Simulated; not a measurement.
Q: Be$_{5}$Au in space group F-43m (No. 216; Be on 16e, Be on 4c, Au on 4a) is relaxed with PBE in a plane-wave PAW code. What lattice parameters of the conventional cell result?

A: a = 6.113 Å.

The first step of the workflow began from a Materials Project structure, measured or hypothetical; the Crystallography Open Database files this formula in space group No. 216, but the cells were not matched. Whether it is the stable phase at ambient conditions was not checked. The PBE relaxation kept the symmetry of its start; its stability against distortions is not shown here. Spin–orbit coupling is left out wherever it is not named.

Potentials: the later of the program's two PAW sets.
